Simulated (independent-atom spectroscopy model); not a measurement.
Angle-resolved photoemission from 1.2 nm ZnO on Si

Model calculation of the angle-resolved photoelectron peak ratio of a uniform film on a substrate, with effective attenuation lengths from TPP-2M inelastic mean free paths (nominal band gaps) corrected for elastic scattering by the single-scattering albedo, Dirac-Hartree-Slater cross sections, magic-angle geometry in the dipole approximation. Angles are from the surface normal. Film ZnO (5.56 g/cm³) on Si (2.33 g/cm³), photon energy 1486.7 eV, peaks Zn 2p3/2 (film) and Si 2s (substrate).

Attenuation lengths: 0.881 nm for the film peak in the film, 2.11 nm for the substrate peak in the film and 2.75 nm in the substrate.

The ratio is R = R∞·[1 − exp(−d/(L_f cos θ))]/exp(−d/(L_s cos θ)), with L_f and L_s the first two lengths and R∞ = 5.227 the ratio of the bulk signals, which holds the third.

```csv
emission angle (°),film/substrate ratio
0,6.87
10,6.98
20,7.34
30,8.00
40,9.14
45,10.0
50,11.2
55,12.8
```
